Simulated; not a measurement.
Formation energies at 0 K from DFT-PBE with PAW potentials, against the elements in the same set-up, with no fitted corrections:

| phase | ΔH_f (eV/atom) |
|---|---|
| SiNi3, Cu3Au type | -0.457 |
| Si2Ni, fluorite or antifluorite type | -0.353 |
| SiNi2, P6_3/mmc (Si on 2d, Ni on 2c, Ni on 2a) | -0.498 |

**Question.** Is SiNi, Pmmn (Si on 2a, Ni on 2a) stable against these phases and the elements? Estimate its formation energy too.

**Answer.** Its ΔH_f is -0.455 eV/atom. The lowest competing mixture is 0.50 Si2Ni + 0.50 SiNi2 (fractions of atoms) at -0.426 eV/atom, so it lies 29 meV/atom below it and is stable within this set. The full set behind this holds at least three quarters of the ordered compounds of these elements in the selection from the Crystallography Open Database that was checked; others could change the result. Above all, the usual MnP-type (Pnma) form of SiNi is not among the phases compared here, so this does not show that the Pmmn form is the ground state at this composition.

Not the usual ambient phase: SiNi, Pmmn (Si on 2a, Ni on 2a). Standing as an ambient phase not checked: SiNi2, P6_3/mmc (Si on 2d, Ni on 2c, Ni on 2a). Began spin-polarised and lost the moments: SiNi3, Cu3Au type; Si2Ni, fluorite or antifluorite type. All cells were relaxed under the symmetry of their starts (and spin orders); stability against distortions was not tested throughout. Rows with no word on spin ran without spin polarisation.

Potentials: the later of the program's two PAW sets.

Formation energies count from the lowest solids of the elements computed at the same level, not from gases.
